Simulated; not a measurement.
In the unnamed program at the PBE level (PAW), MgSe in the zinc blende structure (F-43m) relaxes to a = 5.995 Å. Mg has 4 nearest neighbours from 2.60 Å (tetrahedral); Se has 4 nearest neighbours from 2.60 Å (tetrahedral). Against the elements it lies at -1.26 eV/atom, with no fitted shifts.

The Kohn–Sham gap is 2.54 eV (direct). The valence maximum lies at Γ and the conduction minimum at Γ. The electron mass is 0.19 mₑ (isotropic).

An equation-of-state fit gives a bulk modulus of 44.9 GPa.

The first step of the workflow began from a Materials Project structure, measured or hypothetical; the Crystallography Open Database copy checked does not list it. COD files the formula under space group No. 225, so this cell is another polymorph or a model. Its standing as an ambient phase is unchecked. The PBE relaxation kept the symmetry of its start; whether a distortion lowers the energy is not shown. The references are the lowest solids computed at this level, not always the standard phases. Scalar-relativistic: spin–orbit coupling is off unless named, which matters more the heavier the elements.

Potentials: the later of the program's two PAW sets.
